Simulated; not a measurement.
Input file for the program:

Input:
```yaml
crystal:
  lattice:
    - [0.0, 2.7732946991, 2.7732946991]
    - [2.7732946991, 0.0, 2.7732946991]
    - [2.7732946991, 2.7732946991, 0.0]
  atoms:
    - { symbol: N, position: [0.25, 0.25, 0.25] }
    - { symbol: La, position: [0.0, 0.0, 0.0] }
kpoints:
  mp_grid: { grid: [8, 8, 8] }
basis: { xc_grid: 2 }
hamiltonian:
  xc: pbesol
  pseudopotentials: { paw: { folder: ./paw }, kind: paw }
scf:
  occupations: { method: fixed }
output:
  optics: { e_range: [0.0, 15.0], de: 0.05, sigma: 0.1, bands: { spectra_wanted_up_to: 12 eV } }
```

Output (shortened):

```
output.optics: the spectra are integrated over the Brillouin zone by k·p interpolation around the k-points, where levels, occupations, output.optics.sigma and …
Pseudopotential: N, paw, valence charge 5
Pseudopotential: La, paw, valence charge 11
Functional definition: PBEsol
Crystal: 2 atoms, lattice volume = 42.660 Å³
Basis set: ecut = 420 eV, 869 PW (Γ), exchange–correlation on 54×54×54 points (8 copies of the dense FFT grid, shifted against one another)
Bands: 12, of which v1, the nominal top of the filled ones, is band 8 counted from 1 (7 counted from 0)
Symmetry: 24 space group operations
Space group: F-43m (ITA 216), of the structure as read, at distance tolerance 3.5e-5 Å
k-points: 29 of 512 (time reversal used)
SCF iter   1: F=—  HF=-6542.966843 eV  |F-HF|=—  |Δ(HF+E_count)|=         —  Δρ=4.94e-2  dr2=1.94e0  ethr=3.10e-3  ⟨swp⟩=3.0  Hψ=1666  notcnv=0  defer=43
preconditioner: auto → none
SCF iter   2: F=—  HF=-6542.826231 eV  |F-HF|=—  |Δ(HF+E_count)|=   1.41e-1  Δρ=6.27e-2  dr2=1.67e0  ethr=3.10e-3  ⟨swp⟩=3.2  Hψ=944  notcnv=0  defer=9
SCF iter   3: F=—  HF=-6542.539392 eV  |F-HF|=—  |Δ(HF+E_count)|=   2.87e-1  Δρ=1.75e-2  dr2=2.04e-1  ethr=3.10e-3  ⟨swp⟩=3.6  Hψ=659  notcnv=0  defer=22
SCF iter   4: F=—  HF=-6542.511966 eV  |F-HF|=—  |Δ(HF+E_count)|=   2.74e-2  Δρ=4.89e-3  dr2=1.36e-2  ethr=1.28e-3  ⟨swp⟩=2.2  Hψ=551  notcnv=0  defer=39
SCF iter   5: F=—  HF=-6542.512178 eV  |F-HF|=—  |Δ(HF+E_count)|=   2.12e-4  Δρ=6.87e-4  dr2=1.88e-4  ethr=8.49e-5  ⟨swp⟩=2.3  Hψ=524  notcnv=0  defer=50
SCF iter   6: F=—  HF=-6542.512313 eV  |F-HF|=—  |Δ(HF+E_count)|=   1.35e-4  Δρ=1.28e-4  dr2=7.53e-6  ethr=1.18e-6  ⟨swp⟩=2.0  Hψ=658  notcnv=0  defer=53
SCF iter   7: F=—  HF=-6542.512312 eV  |F-HF|=—  |Δ(HF+E_count)|=   8.96e-7  Δρ=1.54e-5  dr2=6.19e-8  ethr=4.70e-8  ⟨swp⟩=2.0  Hψ=492  notcnv=0  defer=46
SCF iter   8: F=—  HF=-6542.512312 eV  |F-HF|=—  |Δ(HF+E_count)|=   4.11e-7  Δρ=1.71e-6  dr2=7.49e-10  ethr=3.87e-10  ⟨swp⟩=2.0  Hψ=580  notcnv=0  defer=2
SCF iter  10: F=-6542.512312 eV  HF=-6542.512312 eV  |F-HF|=1.82e-12  |Δ(HF+E_count)|=  3.64e-12  Δρ=2.97e-8  dr2=4.94e-13  ethr=1.00e-12  ⟨swp⟩=4.8  Hψ=1422  notcnv=0
SCF 1 converged in 10 iterations: F = -6542.512312 eV  dr2 = 4.94e-13
NSCF: frozen V_eff on 29 k-points
Optics k sum: 0 of 29 k-points
Optics k sum: 2 of 29 k-points
Optics k sum: 3 of 29 k-points
Optics k sum: 5 of 29 k-points
Optics k sum: 6 of 29 k-points
Optics k sum: 8 of 29 k-points
Optics k sum: 9 of 29 k-points
Optics k sum: 11 of 29 k-points
Optics k sum: 12 of 29 k-points
Optics k sum: 14 of 29 k-points
Optics k sum: 15 of 29 k-points
Optics k sum: 16 of 29 k-points
Optics k sum: 18 of 29 k-points
Optics k sum: 19 of 29 k-points
Optics k sum: 21 of 29 k-points
Optics k sum: 22 of 29 k-points
Optics k sum: 24 of 29 k-points
Optics k sum: 25 of 29 k-points
Optics k sum: 27 of 29 k-points
Optics k sum: 28 of 29 k-points
Optics k sum: 29 of 29 k-points
Optics k sum: 0 of 29 k-points
Optics k sum: 2 of 29 k-points
Optics k sum: 3 of 29 k-points
Optics k sum: 5 of 29 k-points
Optics k sum: 6 of 29 k-points
Optics k sum: 8 of 29 k-points
Optics k sum: 9 of 29 k-points
Optics k sum: 11 of 29 k-points
Optics k sum: 12 of 29 k-points
Optics k sum: 14 of 29 k-points
Optics k sum: 15 of 29 k-points
Optics k sum: 16 of 29 k-points
Optics k sum: 18 of 29 k-points
Optics k sum: 19 of 29 k-points
Optics k sum: 21 of 29 k-points
Optics k sum: 22 of 29 k-points
Optics k sum: 24 of 29 k-points
Optics k sum: 25 of 29 k-points
Optics k sum: 27 of 29 k-points
Optics k sum: 28 of 29 k-points
Optics k sum: 29 of 29 k-points
NSCF: frozen V_eff on 29 k-points
Optics k sum: 0 of 29 k-points
Optics k sum: 2 of 29 k-points
Optics k sum: 3 of 29 k-points
Optics k sum: 5 of 29 k-points
Optics k sum: 6 of 29 k-points
Optics k sum: 8 of 29 k-points
Optics k sum: 9 of 29 k-points
Optics k sum: 11 of 29 k-points
Optics k sum: 12 of 29 k-points
Optics k sum: 14 of 29 k-points
Optics k sum: 15 of 29 k-points
Optics k sum: 16 of 29 k-points
Optics k sum: 18 of 29 k-points
Optics k sum: 19 of 29 k-points
Optics k sum: 21 of 29 k-points
Optics k sum: 22 of 29 k-points
Optics k sum: 24 of 29 k-points
Optics k sum: 25 of 29 k-points
Optics k sum: 27 of 29 k-points
Optics k sum: 28 of 29 k-points
Optics k sum: 29 of 29 k-points
Optics k sum: 0 of 29 k-points
Optics k sum: 2 of 29 k-points
Optics k sum: 3 of 29 k-points
Optics k sum: 5 of 29 k-points
Optics k sum: 6 of 29 k-points
Optics k sum: 8 of 29 k-points
Optics k sum: 9 of 29 k-points
Optics k sum: 11 of 29 k-points
Optics k sum: 12 of 29 k-points
Optics k sum: 14 of 29 k-points
Optics k sum: 15 of 29 k-points
Optics k sum: 16 of 29 k-points
Optics k sum: 18 of 29 k-points
Optics k sum: 19 of 29 k-points
Optics k sum: 21 of 29 k-points
Optics k sum: 22 of 29 k-points
Optics k sum: 24 of 29 k-points
Optics k sum: 25 of 29 k-points
Optics k sum: 27 of 29 k-points
Optics k sum: 28 of 29 k-points
Optics k sum: 29 of 29 k-points
WARN: output.optics: on 4 of the rows wanted, those up to 12.000 eV, the energy-loss function is not bounded in the bands left out, and is left empty along …
SCF converged after 10 iterations
Free energy (F): -6542.512312 eV
Harris-Foulkes:  -6542.512312 eV  (|F-HF|=1.82e-12)
Internal energy: -6542.512312 eV  (E = F + TS)
E sigma→0 (E₀):  -6542.512312 eV
Fermi energy:    9.437418 eV
--- Per-component energies (eV) ---
  E_band       = -27.657563
  E_kinetic    = 314.948914
  E_local      = -538.360195  (includes V_loc(G=0)·N_el)
  E_nonlocal   = 124.212893
  E_hartree    = 193.174224
  E_xc         = -201.612353
  E_vxc        = -220.745749  (∫ρ·V_xc dr)
  E_paw        = -5451.657527  (= ΣΔE_a)
  E_vpaw       = -94.062689  (= ΣTr[D̂ρ^β])
  E_aug_tail   = 0.000823  (compensation charges beyond the density's cutoff)
  E_ewald      = -983.416225
  E_core_change = 0.197135  (= ΣΔE_core)
  E_smearing   =  0.000000  (= −TS)
  E_closure    = 0.000000  (closes the sum)
  Σ components = -6542.512312   (vs F -6542.512312, Δ=0.00e0)
  [band-id]    e_kinetic+e_local+e_nonlocal+2·e_hartree+e_vxc+e_vpaw+e_augmentation_tail = -27.657555   (vs E_band -27.657563, Δ=8.16e-6)
--- Band table (eV; the first three rows and the last of 29) ---
  k-point 0: bands = ["-21.3471", "-4.6493", "-4.6493", "-4.6493", "-2.1595", "7.3537", "7.3537", "7.3537", "10.5029", "13.2866", "13.2866", "13.2866"]
  k-point 1: bands = ["-21.3236", "-5.0737", "-4.6787", "-4.6787", "-1.8130", "7.3284", "7.4627", "7.4627", "11.0056", "13.2205", "13.2205", "13.2403"]
  k-point 2: bands = ["-21.2661", "-5.8200", "-4.7481", "-4.7481", "-1.2959", "7.6105", "7.7027", "7.7027", "11.7806", "13.1179", "13.1179", "13.2140"]
  k-point 28: bands = ["-21.1279", "-6.5523", "-5.4393", "-5.1759", "-0.2628", "8.0398", "8.1632", "9.1483", "11.7824", "12.7457", "13.3574", "13.4528"]
```

Cost: around 50 core-seconds (rough) on shared cores.

The start of the workflow was typed in or built on a structure type; neither database checked (COD, Materials Project) lists it. COD files the formula under space group No. 225, so this cell is another polymorph or a model. Whether it is the stable phase at ambient conditions was not checked. The PBEsol relaxation kept the symmetry of its start; phonons on a q-mesh show no instability. Scalar-relativistic: spin–orbit coupling is off unless named, which matters more the heavier the elements.

Potentials: the earlier of the program's two PAW sets. The files were generated under PBE; for other functionals the program regenerates the frozen cores, and for LDA and PBEsol the local potential too.

The program is a plane-wave DFT code.
